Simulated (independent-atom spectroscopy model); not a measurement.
# X-ray fluorescence of K₃ScF₆

Material: K₃ScF₆, density 2.557 g/cm³ (from a DFT-relaxed cell). Calculated with the Sherman equation for a thick sample under monochromatic light: primary fluorescence only, ideal detector. Only a fixed set of main lines is modelled (Kα, Kβ; from Sc Lℓ, Lη, Lα, Lβ1-4,6,15, Lγ1-3; from Gd Mα and Mβ, which are rough), and Siegbahn partners within 80 eV are merged at their weighted mean. Lines under 1 keV or 0.3 % are left out.

Input settings:

```yaml
task: "xrf"
elements: ["K", "Sc", "F"]
counts: [3, 1, 6]
density: 2.557   # g/cm^3
photon_energy: 40.0   # keV
incidence_angle: 60   # deg
take_off_angle: 40   # deg
```

Conditions: 40 keV photons, incidence 60°, take-off 40° from the surface.

| energy (keV) | assignment | relative intensity | depth (μm) |
| --- | --- | --- | --- |
| 3.313 | K Kα1,2 | 100.0 | 13 |
| 3.590 | K Kβ1,3 | 14.5 | 16 |
| 4.089 | Sc Kα1,2 | 30.8 | 5.7 |
| 4.461 | Sc Kβ1,3 | 5.0 | 7.2 |

The depth is the 1/e sampling depth of each line in this geometry.

Q: How do the shares of the listed intensity compare with the atomic fractions?

A: K: 76.2 % of the intensity, 30.0 % of the atoms; Sc: 23.8 % of the intensity, 10.0 % of the atoms. Excitation, fluorescence yield and absorption in the matrix differ from line to line. No peak is listed for F (not excited, outside the range or under the cut).
